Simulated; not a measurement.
Mg2Ga5 in space group I4/mmm (No. 139; Mg on 8h, Ga on 16n, Ga on 4e), plane-wave PAW r²SCAN, all energies at zero smearing, with the estimated change up to a 700 eV cutoff added, with one set of potentials and settings (totals compare only within such a set). Cell of 14 atoms (4 Mg, 10 Ga): -45610.286 eV.

```tsv
element	reference phase	E (eV/atom)
Mg	P6_3/mmc, 2 atoms in the cell	-1926.4080
Ga	Cmce, 4 atoms in the cell	-3790.2722
```

Formation energy per atom, worked out: (-45610.286 − 4×(-1926.4080) − 10×(-3790.2722))/14 = -0.138 eV/atom (-13 kJ per mol of atoms), at 0 K, without zero-point energy or fitted corrections.

The workflow started from a Materials Project entry (that database holds measured and hypothetical structures alike); the Crystallography Open Database copy checked does not list it. Whether it is the stable phase at ambient conditions was not checked. The cell was relaxed with r²SCAN under the symmetry of its start; whether a distortion lowers the energy is not shown. The references are the lowest solids computed at this level, not always the standard phases.

Potentials: the earlier of the program's two PAW sets.
